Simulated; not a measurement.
NaCl:
```
NaCl
1.0
    3.44708     0.00000     0.00000
    0.00000     3.44708     0.00000
    0.00000     0.00000     3.44708
Na Cl
1 1
Direct
  0.00000   0.00000   0.00000
  0.50000   0.50000   0.50000
```

Cartesian axes are those of the cell as given.

**Question.** Give the high-frequency dielectric tensor and the Born effective charge tensors of the independent atoms from DFPT, DFT-PBEsol with PAW potentials.

**Answer.** 
ε∞:
```
2.79  0.00  0.00
0.00  2.79  0.00
0.00  0.00  2.79
```
Z* of atom 1 (Na), rows: field, columns: displacement, in e:
```
1.18  0.00  0.00
0.00  1.18  0.00
0.00  0.00  1.18
```
Z* of atom 2 (Cl), rows: field, columns: displacement, in e:
```
-1.18   0.00   0.00
 0.00  -1.18   0.00
 0.00   0.00  -1.18
```

Space group Pm-3m (CsCl type). This is a known high-pressure phase of the composition, computed here at zero pressure and temperature. The cell was relaxed with PBEsol under the symmetry of its start. At this level the phase is dynamically unstable (imaginary phonons).

Potentials: the earlier of the program's two PAW sets. The files were generated under PBE; for other functionals the program regenerates the frozen cores, and for LDA and PBEsol the local potential too.
